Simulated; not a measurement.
With DFT-PBE with PAW potentials, VN in the cubic phase (P-43m; V on 4e, N on 4e) relaxes to a = 4.116 Å. V has 6 nearest neighbours from 2.03 Å (octahedral); N has 6 nearest neighbours from 2.03 Å (octahedral). Its formation energy from the elements is -0.98 eV/atom, with no fitted shifts.

Electronic character: metallic (no gap). The magnetic state found is non-magnetic (starting moments vanished).

The bulk modulus is 299 GPa.

The start of the workflow was typed in or built on a structure type; neither database checked (COD, Materials Project) lists it. It is not the phase usual at ambient conditions (space group No. 225). The PBE relaxation kept the symmetry of its start; its stability against distortions is not shown here. The workflow began spin-polarised and lost its moments. The references are the lowest solids computed at this level, not always the standard phases (solids in place of the gases).

Potentials: the later of the program's two PAW sets.
